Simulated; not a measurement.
This cell of ZnSiP₂ (chalcopyrite) is off equilibrium:

```
ZnSiP2
1.0
   -2.76146     2.76146     5.37452
    2.76146    -2.76146     5.37452
    2.76146     2.76146    -5.37452
Zn Si P
2 2 4
Cartesian
  0.00000   2.76146   2.68726
  0.00000   0.00000   0.00000
  2.76146   0.00000   2.68726
  0.00000   0.00000   5.37452
  1.38073   1.48907  -1.34363
  1.38073   1.27239   4.03089
  4.03385   1.38073   1.34363
 -1.27239   1.38073   6.71815
```

Calculation: r2SCAN (plane waves to 500 eV, PAW, scalar-relativistic). k mesh 9×9×9 (Γ-centred), Fermi-Dirac smearing 0.05 eV. The energy includes the smearing's −TS. Compression counts positive. Relaxed ZnSiP2 has the space group of a phase filed in the COD or a table of measured cells, and wasn't matched to it further. ZnSiP2 was relaxed with its symmetry unable to fall.

Task: What is the stress tensor (GPa)?

Result: 
```
   -6.2      0.0      0.0
    0.0     -6.2      0.0
    0.0      0.0     -6.4
```
The pressure, a third of the trace, is -6.3 GPa.

Task: It is the relaxed cell scaled evenly to V/V₀ = 1.083, atoms relaxed where free. What is its energy relative to the relaxed cell?

Result: 33.2 meV/atom.

(A scan under strain: stresses follow from slopes of the energy per volume, elastic moduli from its curvatures.)
